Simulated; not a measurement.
KMgH3:
```xyz
5
Lattice="3.9764 0.0000 0.0000 0.0000 3.9764 0.0000 0.0000 0.0000 3.9764" Properties=species:S:1:pos:R:3 pbc="T T T"
K      0.0000     0.0000     0.0000
Mg     1.9882     1.9882     1.9882
H      1.9882     0.0000     1.9882
H      0.0000     1.9882     1.9882
H      1.9882     1.9882     0.0000
```

Cartesian axes are those of the cell as given.

**Question.** Give the high-frequency dielectric tensor and the Born effective charge tensors of the independent atoms from DFPT, DFT-PBEsol with PAW potentials.

**Answer.** 
ε∞:
```
3.70  0.00  0.00
0.00  3.70  0.00
0.00  0.00  3.70
```
Z* of atom 1 (K), rows: field, columns: displacement, in e:
```
0.97  0.00  0.00
0.00  0.97  0.00
0.00  0.00  0.97
```
Z* of atom 2 (Mg), rows: field, columns: displacement, in e:
```
1.86  0.00  0.00
0.00  1.86  0.00
0.00  0.00  1.86
```
Z* of atom 3 (H), rows: field, columns: displacement, in e:
```
-0.81   0.00   0.00
 0.00  -1.22   0.00
 0.00   0.00  -0.81
```

Space group Pm-3m (cubic perovskite). The first step of the workflow began from a Materials Project structure, measured or hypothetical; the Crystallography Open Database files this formula in space group No. 221, but the cells were not matched. Its standing as an ambient phase is unchecked. Symmetry was held in the PBEsol relaxation; its stability against distortions is not shown here.

Potentials: the later of the program's two PAW sets.
